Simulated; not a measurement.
CuCl:
```xyz
2
Lattice="0.0000 2.6039 2.6039 2.6039 0.0000 2.6039 2.6039 2.6039 0.0000" Properties=species:S:1:pos:R:3 pbc="T T T"
Cu     0.0000     0.0000     0.0000
Cl     3.9058     3.9058     3.9058
```

Tensor components refer to the Cartesian frame of this cell.

Question: Give the high-frequency dielectric tensor and the Born effective charge tensors of the independent atoms from DFPT, LDA (plane waves, PAW).

Answer: 
ε∞:
```
5.62  0.00  0.00
0.00  5.62  0.00
0.00  0.00  5.62
```
Z* of atom 1 (Cu), rows: field, columns: displacement, in e:
```
1.01  0.00  0.00
0.00  1.01  0.00
0.00  0.00  1.01
```
Z* of atom 2 (Cl), rows: field, columns: displacement, in e:
```
-1.01   0.00   0.00
 0.00  -1.01   0.00
 0.00   0.00  -1.01
```

Space group F-43m (zinc blende). Symmetry was held in the LDA relaxation; phonons on a q-mesh show no instability. The run is not spin-polarised.

Potentials: the later of the program's two PAW sets.
